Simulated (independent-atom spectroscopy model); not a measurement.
MnGeO₃: microprobe k-ratios

Material: MnGeO₃, density 5.606 g/cm³ (from a cell in the Crystallography Open Database). Simulated microprobe data: single-scattering Monte Carlo (8000 tracks, Dirac elastic cross sections, Joy-Luo stopping), k-ratios against notional pure-element standards, absorption on the way out, no fluorescence or Coster-Kronig feeding. H to Be give no line. Absorption of lines under 1 keV comes from tables that are poor there, so their k-ratios are uncertain by tens of per cent; lines near an edge of the matrix are ill-defined too.

Beam 25 keV at normal incidence, take-off angle 40°.

```
 line  mass share (%)  k-ratio  k / mass fraction  escaping fraction  mean depth (nm)
Mn Kα            31.3    0.294               0.94               0.94              680
Ge Lα            41.4    0.186               0.45               0.24              810
 O Kα            27.3    0.120               0.44               0.15              840
```

Run: 1.0 s of CPU time on 1 thread of Intel(R) Xeon(R) Processor @ 2.60GHz (shared host), peak memory 0.87 GiB. The time includes the standards where they had not yet been cached.
